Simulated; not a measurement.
Re2C in space group P-3m1 (No. 164; C on 1a, Re on 2d) under volume change, DFT-PBEsol with PAW potentials, shape and atoms relaxed at each volume.

```
V (Å³/atom)  E − E(relaxed) (meV/atom)  P (GPa)
-----------  -------------------------  -------
10.481                             ___      ___
10.827                            56.6    27.86
11.172                            13.3    12.73
11.518                             0.0    -0.01
11.863                            11.9   -10.67
12.209                             ___      ___
```

Problem. What belongs in the gaps?

Solution. 
- 12.209, E − E(relaxed) (meV/atom): 44.8
- 12.209, P (GPa): -19.65
- 10.481, E − E(relaxed) (meV/atom): 135.5
- 10.481, P (GPa): 45.74

Problem. What does a third-order Birch–Murnaghan fit give for V₀, B₀ and B′?

Solution. V₀ = 11.52 Å³/atom, B₀ = 388 GPa, B′ = 4.7.

A made-up cell: these elements were put on the sites of a structure type; neither database checked (COD, Materials Project) lists it. Whether it is the stable phase at ambient conditions was not checked. The cell was relaxed with PBEsol under the symmetry of its start; whether a distortion lowers the energy is not shown. No spin polarisation was allowed. Scalar-relativistic: spin–orbit coupling is off unless named, which matters more the heavier the elements.

Potentials: the earlier of the program's two PAW sets. The files were generated under PBE; for other functionals the program regenerates the frozen cores, and for LDA and PBEsol the local potential too.
